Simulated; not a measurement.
A starting guess for GeW$_{2}$:

```xyz
6
Lattice="4.2458 0.0000 0.0000 -2.1229 3.6769 0.0000 0.0000 0.0000 5.2022" Properties=species:S:1:pos:R:3 pbc="T T T"
Ge     0.0000     2.4513     1.3006
Ge     2.1229     1.2256     3.9017
W      0.0000     0.0000     0.0000
W      0.0000     0.0000     2.6011
W      0.0000     2.4513     3.9017
W      2.1229     1.2256     1.3006
```

Q: What pressure does plane-wave PAW PBE find here?

A: 47.3 GPa.

Q: Cell and atoms are relaxed under the start's symmetry. What changes?

A: The volume grows by 15.8 % and the energy changes by -305 meV/atom; space group P6_3/mmc. Structure at the end of this first relaxation, on a coarse k-mesh:
```xyz
6
Lattice="4.5459 0.0000 0.0000 -2.2730 3.9369 0.0000 0.0000 0.0000 5.2564" Properties=species:S:1:pos:R:3 pbc="T T T"
Ge     0.0000     2.6246     1.3141
Ge     2.2730     1.3123     3.9423
W      0.0000     0.0000     0.0000
W      0.0000     0.0000     2.6282
W      0.0000     2.6246     3.9423
W      2.2730     1.3123     1.3141
```

A made-up cell: these elements were put on the sites of a structure type; neither database checked (COD, Materials Project) lists it. Its standing as an ambient phase is unchecked. Symmetry was held in the PBE relaxation; whether a distortion lowers the energy is not shown. The run is not spin-polarised. Spin–orbit coupling is left out wherever it is not named.

Potentials: the later of the program's two PAW sets.
